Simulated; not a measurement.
Relaxed-ion elastic tensor of MoPt (rock salt, Fm-3m) in GPa (Voigt order), PBEsol (plane waves, PAW); density 13.89 g/cm³, 17.39 Å³ per atom.

```
277  192  192  0.0  0.0  0.0
192  277  192  0.0  0.0  0.0
192  192  277  0.0  0.0  0.0
0.0  0.0  0.0  6.4  0.0  0.0
0.0  0.0  0.0  0.0  6.4  0.0
0.0  0.0  0.0  0.0  0.0  6.4
```

Question: Is the crystal mechanically stable?

Answer: Yes: the smallest eigenvalue of C is 6.4 GPa.

Question: Work out the Voigt, Reuss and Hill averages.

Answer: K_V = 220, K_R = 220, K_H = 220; G_V = 20.8, G_R = 9.7, G_H = 15.3 GPa.

Question: Give Young's modulus, Poisson's ratio, Pugh's ratio and the universal anisotropy index.

Answer: E = 9KG/(3K + G) = 44.8 GPa; ν = 0.47; K/G = 14.40 (ductile by the Pugh limit of 1.75); A_U = 5G_V/G_R + K_V/K_R − 6 = 5.71.

Question: Estimate the sound speeds and the Debye temperature.

Answer: v_l = √((K + 4G/3)/ρ) = 4160 m/s, v_t = √(G/ρ) = 1050 m/s, mean 1200 m/s; Θ = (h/k)(3n/4πV)^(1/3) v_m = 138 K.

Question: Give the Zener ratio and Young's modulus along [100], [110] and [111].

Answer: A = 2C44/(C11 − C12) = 0.15; 1/E = S11 − 2(S11 − S12 − S44/2)Γ with Γ = 0, 1/4, 1/3 gives 120, 24.2, 19.1 GPa.

Question: Solve the Christoffel equation for the three sound speeds along [100], [110], [111].

Answer: Eigenvalues of C_ijkl n_j n_l equal ρv². In km/s, slowest first: [100] 0.68, 0.68, 4.46; [110] 0.68, 1.75, 4.16; [111] 1.48, 1.48, 4.06.

The start of the workflow was typed in or built on a structure type; neither database checked (COD, Materials Project) lists it. Its standing as an ambient phase is unchecked. The PBEsol relaxation kept the symmetry of its start; of distortions, only those at the zone centre were tested. The run is not spin-polarised. Its formation energy is positive at this level, so the cell may be metastable or incomplete. As this level gives no gap, shear constants depend on the k-mesh and smearing (Fermi–Dirac, 0.1 eV here). Spin–orbit coupling is left out wherever it is not named.

Potentials: the earlier of the program's two PAW sets. The files were generated under PBE; for other functionals the program regenerates the frozen cores, and for LDA and PBEsol the local potential too.
